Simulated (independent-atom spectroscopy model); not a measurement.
Calculated for a thin film: kinematic factor at the mean atomic weight, Rutherford cross section in the laboratory frame with L'Ecuyer screening, area = atoms × cross section. Energy loss, isotope splitting and nuclear resonances are left out, resolution is ideal, and atoms about as light as the ion give no peak. Conditions: 2 MeV ⁴He ions, scattering angle 165°.

Q: Which composition gives this spectrum?

| energy (keV) | relative intensity |
| --- | --- |
| 1716 | 56.4 |
| 1744 | 66.8 |
| 1793 | 100.0 |

In this model the signal per atom, relative to the largest, is 0.564 for the peak at 1716, 0.668 for the peak at 1744, 1.00 for the peak at 1793.

A. NdIn₅Rh
B. Nd₂InRh₂
C. NdInRh
D. NdIn₂Rh

A: C. Assignments: 1716 Rh, 1744 In, 1793 Nd. Intensity over signal per atom gives Rh 56.4/0.564 ≈ 100, In 66.8/0.668 ≈ 100, Nd 100.0/1.00 ≈ 100, in the ratio 1 : 1 : 1.
